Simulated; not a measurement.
Ga in space group P2_1/m (No. 11; Ga on 2e) under volume change, plane-wave PAW r²SCAN, shape and atoms relaxed at each volume.

```json
[
 {"V (Å³/atom)": "16.530", "E − E(relaxed) (meV/atom)": "[?]", "P (GPa)": "[?]"},
 {"V (Å³/atom)": "17.075", "E − E(relaxed) (meV/atom)": "14.0", "P (GPa)": "4.42"},
 {"V (Å³/atom)": "17.619", "E − E(relaxed) (meV/atom)": "[?]", "P (GPa)": "[?]"},
 {"V (Å³/atom)": "18.164", "E − E(relaxed) (meV/atom)": "0.0", "P (GPa)": "0.00"},
 {"V (Å³/atom)": "18.709", "E − E(relaxed) (meV/atom)": "2.9", "P (GPa)": "-1.69"},
 {"V (Å³/atom)": "19.254", "E − E(relaxed) (meV/atom)": "11.1", "P (GPa)": "-3.09"},
 {"V (Å³/atom)": "19.799", "E − E(relaxed) (meV/atom)": "23.7", "P (GPa)": "-4.26"}
]
```

**Question.** Complete the blanks.

**Answer.** 
- 16.530, E − E(relaxed) (meV/atom): 33.9
- 16.530, P (GPa): 7.34
- 17.619, E − E(relaxed) (meV/atom): 3.3
- 17.619, P (GPa): 1.98

**Question.** What does a third-order Birch–Murnaghan fit give for V₀, B₀ and B′?

**Answer.** V₀ = 18.16 Å³/atom, B₀ = 61.3 GPa, B′ = 5.1.

The first step of the workflow began from a Materials Project structure, measured or hypothetical; the Crystallography Open Database files this formula in space group No. 63, but the cells were not matched. It is not the phase usual at ambient conditions (space group No. 64). The cell lies within 0.08 Å of space group Cmcm, so the lower symmetry may be a remainder of the relaxation. The r²SCAN relaxation kept the symmetry of its start; of distortions, only those at the zone centre were tested.

Potentials: the earlier of the program's two PAW sets. The files were generated under PBE; for other functionals the program regenerates the frozen cores, and for LDA and PBEsol the local potential too.
